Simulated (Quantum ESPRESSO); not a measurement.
Field gradients of AlBO3 from PBE PAW (JTH datasets; density from pw.x of a modified build of Quantum ESPRESSO, gradients reconstructed from it by a script), 22.5 Ha, k-mesh 6×6×6 through Γ:

```
AlBO3
1.0
    2.25274     1.30062     4.63431
   -2.25274     1.30062     4.63431
    0.00000    -2.60124     4.63431
Al B O
2 2 6
Direct
  0.50000   0.50000   0.50000
  0.00000   0.00000   0.00000
  0.75000   0.75000   0.75000
  0.25000   0.25000   0.25000
  0.75000   0.44209   0.05791
  0.25000   0.55791   0.94209
  0.05791   0.75000   0.44209
  0.94209   0.25000   0.55791
  0.44209   0.05791   0.75000
  0.55791   0.94209   0.25000
```
The cell comes from the Materials Project (a computed structure). It is AlBO3 in R-3c; whether this form has been observed was not checked. Stability against distortions was not tested.

Vzz is the sum of three terms, each taken along its main axis: the smooth valence density, the ions (nucleus and frozen core) with the augmentation charges of all other spheres, and the all-electron minus smooth density in the atom's own sphere. The split hangs on the datasets.  Cores are frozen. Against all-electron runs on small test molecules, this scheme's |Vzz| missed by −7 % on Al, +19 % on B, −2 to +6 % on O.

| site | smooth valence density | ions and other spheres | own sphere | Vzz (a.u.) |
|---|---|---|---|---|
| Al (atoms 1, 2) | -0.015 | 0.002 | ? | ? |
| B (atoms 3, 4) | 0.990 | -0.793 | ? | ? |
| O (atoms 5, 6, 7, 8, 9, 10) | 0.024 | -0.224 | ? | ? |

Task: Fill in the missing entries.

Result: 
- Al (atoms 1, 2), own sphere: -0.031
- Al (atoms 1, 2), Vzz (a.u.): -0.044
- B (atoms 3, 4), own sphere: 0.161
- B (atoms 3, 4), Vzz (a.u.): 0.358
- O (atoms 5, 6, 7, 8, 9, 10), own sphere: -0.649
- O (atoms 5, 6, 7, 8, 9, 10), Vzz (a.u.): -0.849
